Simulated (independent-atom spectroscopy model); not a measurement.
Calculated for a thin film: kinematic factor at the mean atomic weight, Rutherford cross section in the laboratory frame with L'Ecuyer screening, area = atoms × cross section. Energy loss, isotope splitting and nuclear resonances are left out, resolution is ideal, and atoms about as light as the ion give no peak. Conditions: 0.3 MeV ¹H ions, scattering angle 120°.

Task: Which composition gives this spectrum?

| energy (keV) | relative intensity |
| --- | --- |
| 290.0 | 30.7 |
| 292.5 | 100.0 |

In this model the signal per atom, relative to the largest, is 0.614 for the peak at 290.0, 1.00 for the peak at 292.5.

A. YSn₃
B. Y₅Sn₃
C. Y₂Sn
D. YSn₂

Result: D. Assignments: 290.0 Y, 292.5 Sn. Intensity over signal per atom gives Y 30.7/0.614 ≈ 50, Sn 100.0/1.00 ≈ 100, in the ratio 1 : 2.
